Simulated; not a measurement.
The start is a generated cell, NiO placed in the AFLOW prototype AB_oP4_51_e_f (B19, as in CdAu). The cell and all atomic positions are relaxed at zero pressure with r2SCAN (plane waves to 500 eV, PAW, scalar-relativistic). The first steps use a coarse 6×9×6 k-mesh.

Input geometry:
```
NiO
1.0
    3.93351     0.00000     0.00000
    0.00000     2.60387     0.00000
    0.00000     0.00000     4.01599
O Ni
2 2
Direct
  0.75000   0.50000   0.31250
  0.25000   0.50000   0.68750
  0.75000   0.00000   0.81250
  0.25000   0.00000   0.18750
```
Spin-polarised start, with parallel moments on Ni.

Task: How large is the pressure on the unrelaxed cell, and of which sign?

Result: -17 GPa (negative: the cell is under tension).

Task: What is the largest force in the starting geometry, and on which atom (counted from 1)?

Result: About 2.0 eV/Å, on O1, O2 (atoms numbered as listed).

Task: By how much does the energy per atom fall from start to end?

Result: 0.83 eV/atom.

Task: How does the volume change?

Result: +2.0 %, from 10.28 to 10.49 Å³/atom.

Task: How do the shortest distances between atoms change?

Result: The closest pairs of elements (up to four, under 3.6 Å), start → end: Ni–O 2.39 → 1.92 Å; O–O 2.48 → 2.71 Å; Ni–Ni 2.48 → 2.71 Å.

Task: Is the relaxed structure metallic? Give its gap.

Result: Zero (metallic).

Task: What magnetic moments remain?

Result: Net 0.68 μB/atom, ferromagnetic.

Final values are on a 17×17×16 k-mesh of the relaxed cell. Spin state reached: ferromagnetic (net 0.68 μB/atom), from parallel starting moments; other spin orders were not run from this start. r2SCAN tends to overstate moments in metals. Real NiO is an antiferromagnetic insulator. The d or f electrons are treated with no Hubbard U. A magnetic insulating state can be missed without it.

The run could not lose the symmetry of its start, so the end can be a saddle point.

The relaxed structure here is a generated cell of NiO: the first start was made by placing the elements on the sites of a structure type, and the end was not matched to a known phase here, so it may be hypothetical. Known forms of NiO include space group No. 225.
